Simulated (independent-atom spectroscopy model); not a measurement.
**X-ray reflectivity of HfN / Si**

Model calculation of the specular X-ray reflectivity by Parratt recursion with Névot-Croce roughness and Henke factors; no beam divergence or background; θ is the grazing angle of incidence, not 2θ. Photon energy 8047.8 eV; layers from the top.

```csv
layer,density (g/cm³),thickness (nm),roughness of its top (nm)
HfN,11.78,50.2,0.34
Si,2.33,substrate,0.56
```

```
θ (°)  log₁₀ R
 0.07    -0.01
 0.09    -0.01
 0.11    -0.02
 0.13    -0.02
 0.15    -0.02
 0.17    -0.03
 0.19    -0.03
 0.21    -0.04
 0.23    -0.04
 0.25    -0.04
 0.27    -0.05
 0.29    -0.06
 0.31    -0.06
 0.33    -0.07
 0.35    -0.09
 0.37    -0.10
 0.39    -0.13
 0.41    -0.18
 0.43    -0.29
 0.45    -0.51
 0.47    -0.76
 0.49    -0.84
 0.51    -1.14
 0.53    -1.03
 0.55    -1.36
 0.57    -1.39
 0.59    -1.29
 0.61    -1.70
 0.63    -1.66
 0.65    -1.50
 0.67    -1.84
 0.69    -2.05
 0.71    -1.72
 0.73    -1.84
 0.75    -2.35
 0.77    -2.07
 0.79    -1.90
 0.81    -2.21
 0.83    -2.59
 0.85    -2.16
```

The reflectivity stays below one half from 0.45° on. Away from its ends the grid shows 6 minima deeper than 0.02 in log₁₀ R, and log₁₀ R is -2.2 at 0.85°.
